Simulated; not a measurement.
Bi₂Se₃:
```yaml
crystal:
  lattice:
    - [2.07229, 1.19644, 9.47756]
    - [-2.07229, 1.19644, 9.47756]
    - [0.00000, -2.39288, 9.47756]
  atoms:
    - { symbol: Bi, position: [0.40090, 0.40090, 0.40090] }
    - { symbol: Bi, position: [0.59910, 0.59910, 0.59910] }
    - { symbol: Se, position: [0.00000, 0.00000, 0.00000] }
    - { symbol: Se, position: [0.21047, 0.21047, 0.21047] }
    - { symbol: Se, position: [0.78953, 0.78953, 0.78953] }
```

Relaxed with PBE+D3(BJ). Special points in fractions of this cell's reciprocal vectors: Γ (0.000, 0.000, 0.000); T (0.500, 0.500, 0.500); H2 (0.823, 0.177, 0.500); H0 (0.500, -0.177, 0.177); L (0.500, 0.000, 0.000); S0 (0.339, -0.339, 0.000); S2 (0.661, 0.000, 0.339); F (0.500, 0.000, 0.500).

Q: List the band energies nearest the valence-band maximum at these points for the unnamed program at the PBE+D3(BJ) level (PAW).

A: In eV from the valence-band maximum; about four levels below and three above (degenerate sets whole), none deeper than 8.9 eV; points with the same levels are listed once.

```csv
k,below,above
Γ,-1.90 -1.90 -1.25 -1.25 0.00,0.16 1.31 1.31
T,-1.58 -1.47 -1.47 -0.54,0.68 1.65 1.65
H2,-2.65 -1.97 -1.12 -0.74,1.57 2.13 2.81
L,-3.06 -2.28 -1.27 -0.56,0.78 1.79 2.96
S0,-3.04 -1.77 -1.31 -0.71,1.57 2.44 2.52
F,-1.97 -1.92 -1.75 -1.01,1.29 1.92 2.53
```

Space group R-3m. The PBE+D3(BJ) relaxation kept the symmetry of its start. Spin–orbit coupling is left out wherever it is not named.

Potentials: the earlier of the program's two PAW sets.
